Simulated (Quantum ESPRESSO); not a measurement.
## TeO2: field gradients at the nuclei

```
CELL_PARAMETERS angstrom
      4.82587     0.00000     0.00000
      0.00000     4.82587     0.00000
      0.00000     0.00000     7.65414
ATOMIC_POSITIONS crystal
  Te 0.02725 0.02725 0.00000
  Te 0.47275 0.52725 0.75000
  Te 0.97275 0.97275 0.50000
  Te 0.52725 0.47275 0.25000
  O  0.25994 0.13949 0.18473
  O  0.36051 0.75994 0.93473
  O  0.74006 0.86051 0.68473
  O  0.63949 0.24006 0.43473
  O  0.75994 0.36051 0.06527
  O  0.86051 0.74006 0.31527
  O  0.24006 0.63949 0.56527
  O  0.13949 0.25994 0.81527
```
The geometry is a computed Materials Project entry, not a measured one. It is TeO2 in P4₃2₁2; whether this form has been observed was not checked. Stability against distortions was not tested. Forces on the atoms reach 1.53 eV/Å at this level.

Convention: |Vzz| is the largest principal value, η_Q = (Vxx − Vyy)/Vzz, |C_Q| = |eQVzz/h|. Cores are frozen. Against all-electron runs on small test molecules, this scheme's |Vzz| missed by −2 to +6 % on O. Te had no test against all-electron runs. Spin–orbit coupling is left out, a limit on Te. Static lattice: thermal averaging is not included.

Quadrupole moments taken as inputs (sizes, barn, from the tables of PySCF and pymatgen): ¹⁷O 0.0256.

Problem. What do the calculations give at each independent site (field gradients by the PAW reconstruction of the field gradient on a scalar-relativistic PBE ground state (a modified build of Quantum ESPRESSO, JTH datasets), 22.5 Ha, k-mesh 5×5×3 through Γ)?

Solution. 
```csv
site,site symmetry,Vzz (a.u.),η_Q,∣C_Q∣ (MHz)
"Te (atoms 1, 2, 3, 4)",2,-4.838,0.35,–
"O (atoms 5, 6, 7, 8, 9, 10, …)",1,1.371,0.44,8.25 (¹⁷O)
```
